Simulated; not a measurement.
## How far is this Be₂CdS₃ from the hull?

Theory: DFT PBE, scalar-relativistic, plane waves, PAW. All cells share a 420 eV cutoff and Γ-centred k meshes spaced at most about 0.3 Å⁻¹ (about 0.25 or finer for metals, 2π included). No spin polarisation.

Formation energies are uncorrected and refer to the elements' standard structures at the same level.

These are static total energies at zero pressure. The reference form of S is held partly by dispersion forces, which this level lacks.

The competitors are the elements and 4 reference phases of this chemical system (from databases or known types: BeS, Cd2S, CdS, CdS2), relaxed at the same level; other known phases may be missing.

The candidate was reached from: CeAl2Pt3 type (P6/mmm).

```cif
data_structure
_symmetry_space_group_name_H-M 'P 1'
_symmetry_Int_Tables_number 1
_cell_length_a 6.5671
_cell_length_b 6.5671
_cell_length_c 2.7360
_cell_angle_alpha 90.000
_cell_angle_beta 90.000
_cell_angle_gamma 120.000
_cell_volume 102.19
loop_
_atom_site_label
_atom_site_type_symbol
_atom_site_fract_x
_atom_site_fract_y
_atom_site_fract_z
_atom_site_occupancy
Be1 Be 0.33333 0.66667 0.00000 1
Be2 Be 0.66667 0.33333 0.00000 1
Cd1 Cd 0.00000 0.00000 0.00000 1
S1 S 0.50000 0.00000 0.50000 1
S2 S 0.50000 0.50000 0.50000 1
S3 S 0.00000 0.50000 0.50000 1
```

Task: Is it stable, and against what?

Result: Not stable. Its formation energy is 0.046 eV/atom. The lowest competing mixture at this composition is this:

```
phase       space group  source  share of atoms  ΔE_f (eV/atom)
  BeS   F-43m (No. 216)     COD          0.6667          -1.070
  CdS  P6_3mc (No. 186)     COD          0.3333          -0.660
```

The mixture lies at -0.933 eV/atom, and the candidate lies 0.98 eV/atom above it. The candidate matches no cell in the subsets of the Crystallography Open Database and the Materials Project at hand. The margin is far too high for a likely synthesis. Shaken at random and relaxed again it fell by 0.88 eV/atom, so it probably isn't a firm minimum.
